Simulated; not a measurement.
## How the vibrations of TiPd change with volume

All numbers below come from an electronic-structure code, DFT LDA, scalar-relativistic, plane waves, PAW. Settings: 420 eV plane-wave cutoff, Γ-centred 14×14×14 mesh, Fermi-Dirac smearing of 0.15 eV. No spin polarisation. Phonons by linear response, acoustic sum rule imposed.

Relaxed structure:
```xyz
2
Lattice="3.1045 0.0000 0.0000 0.0000 3.1045 0.0000 0.0000 0.0000 3.1045" Properties=species:S:1:pos:R:3 pbc="T T T"
Ti    1.5523    1.5523    1.5523
Pd    0.0000    0.0000    0.0000
```

In a metal, frequencies depend on the k mesh and the smearing, soft modes most.

Cells at 0.98 and 1.02 times the equilibrium volume were relaxed in shape and atoms as far as symmetry leaves them free; γ = −d ln ν / d ln V, modes matched by rank.

(1) Give the optical frequencies at Γ (cm⁻¹) at the three volumes and the mode Grüneisen parameters.

(2) What pressures hold the two strained cells, and what bulk modulus follows?

Answers

(1)
```
0.98 V    V  1.02 V     γ  degeneracy
   183  173     162  3.03           3
```

(2) 3.83 GPa at 0.98 V and -3.44 GPa at 1.02 V, so B = −dP/d ln V ≈ 182 GPa.

Wall-clock times, where recorded: LDA single point (2 runs, 2 atoms), 3.4 s each; LDA cell relaxation (2 atoms), 17 s; LDA phonon run (3 runs), 48 to 51 s each. They ran on one thread of Arm Neoverse V1. Each time covers all that its run computed. The hosts were shared, so the times are rough. The program was a development build.
